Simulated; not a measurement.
Yb (bcc (W type), Im-3m) at seven volumes, the unnamed program at the PBEsol level (PAW), scaled uniformly. One row is withheld.

```tsv
V (Å³/atom)	P (GPa)
28.853	2.60
29.804	1.60
30.755	0.74
31.706	0.00
32.657	?
33.609	-1.19
34.560	-1.67
```

### Question
Fit the shown pressures and predict the withheld one.

### Answer
Third-order Birch–Murnaghan: P = (3/2)B₀(x^(7/2) − x^(5/2))[1 + (3/4)(B′ − 4)(x − 1)] with x = (V₀/V)^(2/3). Least squares on the six rows gives V₀ = 31.706 Å³/atom, B₀ = 22.92 GPa, B′ = 3.92. At V = 32.657, x = 0.9805 and P = -0.64 GPa. The run itself gave -0.64 GPa.

The first step of the workflow began from a Materials Project structure, measured or hypothetical; the Crystallography Open Database copy checked does not list it. It is not the phase usual at ambient conditions (space group No. 225). Symmetry was held in the PBEsol relaxation; its stability against distortions is not shown here. No spin polarisation was allowed. The 4f shell is in the valence. No Hubbard U is applied. Spin–orbit coupling is left out wherever it is not named.

Potentials: the later of the program's two PAW sets.
